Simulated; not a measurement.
ZnCu$_{2}$GeS$_{4}$:
```
ZnCu2GeS4
1.0
   -2.67778     2.67778     5.27963
    2.67778    -2.67778     5.27963
    2.67778     2.67778    -5.27963
Cu Zn Ge S
2 1 1 4
Direct
  0.00000   0.00000   0.00000
  0.75000   0.25000   0.50000
  0.25000   0.75000   0.50000
  0.50000   0.50000   0.00000
  0.62245   0.61761   0.48403
  0.13358   0.13842   0.51597
  0.38239   0.86642   0.00485
  0.86158   0.37755   0.99515
```

This is the HSE06-relaxed structure.

All from plane-wave PAW HSE06, unless another level is named. Give the band gap.

2.00 eV (direct).

And the valence-band maximum?

at Γ.

Space group I-4. The HSE06 relaxation kept the symmetry of its start. No spin polarisation was allowed. The hybrid was solved on a coarse mesh, the path and, where they were found, the r²SCAN edge points; its band edges are the extreme levels among these. Scalar-relativistic: spin–orbit coupling is off unless named, which matters more the heavier the elements.

Potentials: the later of the program's two PAW sets.
